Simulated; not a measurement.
According to the unnamed program at the PBE level (PAW), BeAlNO in the trigonal phase (P3m1; Al on 1b, Be on 1c, O on 1b, N on 1c) relaxes to a = 3.002 Å, c = 4.686 Å. Al has 4 nearest neighbours from 1.83 Å (tetrahedral); Be has 4 nearest neighbours from 1.67 Å (tetrahedral); O has 4 nearest neighbours from 1.83 Å (tetrahedral); N has 4 nearest neighbours from 1.67 Å (tetrahedral). Its formation energy from the elements is -1.88 eV/atom, with no fitted shifts.

The Kohn–Sham gap is 4.37 eV (direct). The valence maximum lies at Γ and the conduction minimum at Γ. The electron mass is 0.39, 0.39, 0.46 mₑ (principal values).

The bulk modulus is 186 GPa.

The start of the workflow was typed in or built on a structure type; neither database checked (COD, Materials Project) lists it. Whether it is the stable phase at ambient conditions was not checked. The PBE relaxation kept the symmetry of its start; whether a distortion lowers the energy is not shown. The references are the lowest solids computed at this level, not always the standard phases (solids in place of the gases).

Potentials: the earlier of the program's two PAW sets.
